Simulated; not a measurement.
HfSi₂ (C49 type, space group Cmcm)

```yaml
crystal:
  lattice:
    - [1.84139, -7.29901, 0.00000]
    - [1.84139, 7.29901, 0.00000]
    - [0.00000, 0.00000, 3.65821]
  atoms:
    - { symbol: Si, position: [0.94568, 0.05432, 0.75000] }
    - { symbol: Si, position: [0.05432, 0.94568, 0.25000] }
    - { symbol: Si, position: [0.24976, 0.75024, 0.75000] }
    - { symbol: Si, position: [0.75024, 0.24976, 0.25000] }
    - { symbol: Hf, position: [0.60551, 0.39449, 0.75000] }
    - { symbol: Hf, position: [0.39449, 0.60551, 0.25000] }
```

The slice is a (110) plane (indices of the conventional cell) through the point (0.606, 0.395, 0.750) (fractional), spanned by u = [001] and v = [100] in vectors of this cell: u (3.66 Å) and v (7.53 Å, at 90° to u). It covers one period; positions are fractions (u, v).

The numbers are results of PBE (plane waves to 420 eV, PAW, scalar-relativistic), not measurements. k mesh 13×13×13. Near the nuclei the fields are pseudised (PAW); where an atom keeps semicore shells as valence, they peak there. HfSi2 is run without spin polarisation. HfSi2 was relaxed with its symmetry unable to fall. Relaxed HfSi2 has the space group of a phase filed in the COD or a table of measured cells, and wasn't matched to it further. Spin-orbit coupling is left out, though Hf is heavy.

### Question
Predict the map of the valence electron density on the slice.

### Answer
```
|8741000147|
|5420000024|
|1100000001|
|0000000000|
|0000000000|
|1001121100|
|1112343211|
|1112454211|
|0001343100|
|0000121000|
|0000111000|
|0001111100|
|0011121110|
|0011111110|
|0111111111|
|0011111110|
|1111111111|
|5421000124|
|8741000147|
|9851000158|
```
Scale: ten equal steps from -0.86 (start of '0') to 1.55 (end of '9'), in the order '0123456789'. Values: log₁₀ of the valence density in e/Å³. The map has 10 points along u (one character each, u = 0 at the left) and 20 along v (v = 0 in the bottom row). The scale is logarithmic, as a density can span decades between atoms and voids.
